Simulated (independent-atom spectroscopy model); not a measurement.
Simulated microprobe data: single-scattering Monte Carlo (8000 tracks, Dirac elastic cross sections, Joy-Luo stopping), k-ratios against notional pure-element standards, absorption on the way out, no fluorescence or Coster-Kronig feeding. H to Be give no line.

**Question.** At 15 keV and take-off angle 40° a compound of density 15.269 g/cm³ gives the k-ratios Ti Kα 0.139, Pt Mα 0.842. It holds only these elements. What is its simplest formula?

**Answer.** The composition follows by iterating the matrix correction: Ti₃Pt₅, with mass fractions Ti 12.8 %, Pt 87.2 %. The matrix corrections, mass fraction over k-ratio, are Ti 0.92, Pt 1.04; the escaping fractions of the generated X-rays are Ti 0.84, Pt 0.76.

Run: 0.56 s of CPU time on 1 thread of Intel(R) Xeon(R) Processor @ 2.60GHz (shared host), peak memory 0.87 GiB. The time includes the standards where they had not yet been cached.
